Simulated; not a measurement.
Here is the system:

NiBi:
```
CELL_PARAMETERS angstrom
      4.11796     0.00000     0.00000
     -2.05898     3.56626     0.00000
      0.00000     0.00000     5.24013
ATOMIC_POSITIONS crystal
  Ni 0.00000 0.00000 0.50000
  Ni 0.00000 0.00000 0.00000
  Bi 0.33333 0.66667 0.25000
  Bi 0.66667 0.33333 0.75000
```

This is the r²SCAN-relaxed structure.

All from DFT-r²SCAN with PAW potentials, unless another level is named. Predict the formation energy from the elements (no fitted shifts).

0.025 eV/atom.

Give the density of states at the Fermi level.

0.64 states/eV per atom (mean over ±0.08 eV).

Space group P6_3/mmc (NiAs type). The first step of the workflow began from a Materials Project structure, measured or hypothetical; the Crystallography Open Database copy checked does not list it. Its standing as an ambient phase is unchecked. The r²SCAN relaxation kept the symmetry of its start; whether a distortion lowers the energy is not shown. No spin polarisation was allowed in NiBi. The references are ferromagnetic fcc Ni and rhombohedral (A7) Bi without spin polarisation. Scalar-relativistic: spin–orbit coupling is off unless named, which matters more the heavier the elements.

Potentials: the later of the program's two PAW sets.
